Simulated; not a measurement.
Starting cell, ZrSe$_{2}$ (CdI2 type):

```yaml
crystal:
  lattice:
    - [3.78852, 0.00000, 0.00000]
    - [-1.89426, 3.28095, 0.00000]
    - [0.00000, 0.00000, 6.18210]
  atoms:
    - { symbol: Zr, position: [0.00000, 0.00000, 0.00000] }
    - { symbol: Se, position: [0.33333, 0.66667, 0.25371] }
    - { symbol: Se, position: [0.66667, 0.33333, 0.74629] }
```

In this cell atom 1 (Zr, nearest neighbour Se at 2.692 Å; its periodic images, 3.8 Å or more away, move with it) is moved by s along Cartesian [111], unit vector (0.577, 0.577, 0.577); all other atoms and the cell stay fixed.

The numbers are results of r2SCAN+rVV10 (plane waves to 500 eV, PAW, scalar-relativistic), not measurements. k mesh 8×8×5 (Γ-centred), Fermi-Dirac smearing 0.05 eV. F∥ is the force on the atom along that direction. F⊥ is the part of the force across the line. ZrSe2 is run without spin polarisation. ZrSe2 was relaxed with its symmetry unable to fall.

```csv
s (Å),F∥ (eV/Å),|F⊥| (eV/Å)
-0.540,[?],[?]
-0.432,4.085,2.341
-0.324,2.722,1.663
-0.216,1.600,1.085
-0.108,0.715,0.543
0.000,0.000,0.000
0.108,-0.715,0.543
0.216,-1.600,1.085
0.324,-2.722,1.663
0.432,-4.085,2.341
0.540,[?],[?]
```

Question: Fill in the missing entries.

Answer: 
- -0.540, F∥ (eV/Å): 5.668
- -0.540, |F⊥| (eV/Å): 3.214
- 0.540, F∥ (eV/Å): -5.668
- 0.540, |F⊥| (eV/Å): 3.214

(A displaced cell: forces are minus the slopes of the energy, force constants its curvatures, and phonons follow from these.)
